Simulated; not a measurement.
Crystals of one structure type (rock salt) and one family of elements, relaxed and computed with an electronic-structure code at the LDA level (PAW).

```csv
crystal,V (Å³/atom),B₀ by P(V) fit (GPa)
ScAs,19.19,99.0
YAs,23.11,87.9
LuSb,26.05,72.9
YSb,27.82,69.9
LuBi,27.84,?
LaSb,32.78,60.8
LaBi,34.36,56.4
```

Task: Fit a straight line to ln B₀ against ln V and predict the withheld value.

Result: Least squares on the 6 shown rows: ln B₀ = -0.97 × ln V + (7.477), with a scatter of 2 %. For LuBi this gives 70.1. The run itself gave 66.1, outside the scatter: the line misses something about this case.

Standing as an ambient phase not checked: ScAs, rock salt; YAs, rock salt; LuSb, rock salt; YSb, rock salt; LuBi, rock salt; LaSb, rock salt; LaBi, rock salt. Perhaps ordered models of mixed-site phases: LuBi, rock salt. All cells were relaxed under the symmetry of their starts (and spin orders); stability against distortions was not tested throughout. Rows with no word on spin ran without spin polarisation. Scalar-relativistic: spin–orbit coupling is off unless named, which matters more the heavier the elements.

Potentials: the later of the program's two PAW sets.
